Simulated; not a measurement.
**How far is this ZnCd₃Se₂ from the hull?**

These are results of DFT PBE, scalar-relativistic, plane waves, PAW, not measurements. Settings: cutoff 420 eV, Γ-centred meshes spaced at most about 0.3 Å⁻¹, and about 0.25 Å⁻¹ or finer for metals (2π included), Gaussian smearing. No spin polarisation.

Formation energies are uncorrected and refer to the elements' standard structures at the same level.

Temperature and zero-point effects are left out. The reference form of Se is held partly by dispersion forces, which this level lacks.

The competitors are the elements and 9 reference phases of this chemical system (from databases or known types, among them CdSe, CdSe2, Zn3Cd, Zn3CdSe4, Zn4CdSe5, ZnCd3Se4, ZnCdSe2, ZnSe), relaxed at the same level; other known phases may be missing.

The candidate was reached from: random cell.

```
Zn Cd Se
1.0
     5.39578    0.00000    0.00000
     0.00000    5.39578    0.00000
     0.00000    0.00000    5.74850
Zn Cd Se
1 3 2
Cartesian
  2.6979 2.6979 2.8742
  0.0000 0.0000 4.2393
  0.0000 0.0000 1.5092
  2.6979 2.6979 0.0000
  0.0000 2.6979 0.0000
  2.6979 0.0000 0.0000
```

The lowest competing mixture at this composition:

```json
{"phase": "Cd", "space group": "-", "source": "element", "share of atoms": "0.3333", "ΔE_f (eV/atom)": "-0.0060"}
{"phase": "CdSe", "space group": "F-43m (No. 216)", "source": "Materials Project", "share of atoms": "0.3333", "ΔE_f (eV/atom)": "-0.633"}
{"phase": "ZnSe", "space group": "F-43m (No. 216)", "source": "Materials Project", "share of atoms": "0.3333", "ΔE_f (eV/atom)": "-0.713"}
```

The lowest database cell of Cd (-0.0060) lies slightly below the reference, hence the non-zero entry.

**Question.** What are the hull's energy here, the candidate's formation energy and its margin?

**Answer.** The hull lies at -0.451 eV/atom, the weighted sum of the last column. The candidate has -0.051 eV/atom, which is 0.40 eV/atom above it. The candidate matches no cell in the subsets of the Crystallography Open Database and the Materials Project at hand. A phase this far over the hull is unlikely to be made.
